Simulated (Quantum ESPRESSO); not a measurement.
Field gradients of MgZrF6 from a PBE PAW density (pw.x of a modified build of Quantum ESPRESSO, JTH datasets) with the all-electron reconstruction of Petrilli and co-workers, 22.5 Ha, k-mesh 5×5×5 through Γ:

```
CELL_PARAMETERS angstrom
      0.00000     3.94813     4.06778
      3.94813     0.00000     4.06778
      3.94813     3.94813     0.00000
ATOMIC_POSITIONS crystal
  Mg 0.50000 0.50000 0.50000
  Zr 0.00000 0.00000 0.00000
  F  0.74709 0.25291 0.25291
  F  0.25291 0.74709 0.74709
  F  0.25291 0.74709 0.25291
  F  0.74709 0.25291 0.74709
  F  0.24895 0.24895 0.75105
  F  0.75105 0.75105 0.24895
```
The cell was made here from a computed Materials Project entry: strained by +2 % along the cube axis and by -1 % across it, atoms relaxed (PBE without dispersion, pw.x of Quantum ESPRESSO, symmetry kept). The parent is MgZrF6 in Fm-3m; whether this form has been observed was not checked. Stability against distortions was not tested. The run has no spin polarisation.

Vzz is the sum of three terms, each taken along its main axis: the smooth valence density, the ions (nucleus and frozen core) with the augmentation charges of all other spheres, and the all-electron minus smooth density in the atom's own sphere. The split hangs on the datasets.  Cores are frozen. Against all-electron runs on small test molecules, this scheme's |Vzz| missed by −6 to +4 % (−29 % in KF) on F. Mg, Zr had no test against all-electron runs.

```json
[
 {"site": "Mg (atom 1)", "smooth valence density": "0.079", "ions and other spheres": "-0.076", "own sphere": "[?]", "Vzz (a.u.)": "[?]"},
 {"site": "Zr (atom 2)", "smooth valence density": "0.026", "ions and other spheres": "-0.026", "own sphere": "[?]", "Vzz (a.u.)": "[?]"},
 {"site": "F1 (atoms 3, 4, 5, 6)", "smooth valence density": "-0.549", "ions and other spheres": "0.665", "own sphere": "[?]", "Vzz (a.u.)": "[?]"},
 {"site": "F2 (atoms 7, 8)", "smooth valence density": "-0.515", "ions and other spheres": "0.635", "own sphere": "[?]", "Vzz (a.u.)": "[?]"}
]
```

Problem. Complete the blanks.

Solution. 
- Mg (atom 1), own sphere: 0.107
- Mg (atom 1), Vzz (a.u.): 0.111
- Zr (atom 2), own sphere: 0.227
- Zr (atom 2), Vzz (a.u.): 0.227
- F1 (atoms 3, 4, 5, 6), own sphere: 0.421
- F1 (atoms 3, 4, 5, 6), Vzz (a.u.): 0.537
- F2 (atoms 7, 8), own sphere: 0.475
- F2 (atoms 7, 8), Vzz (a.u.): 0.594
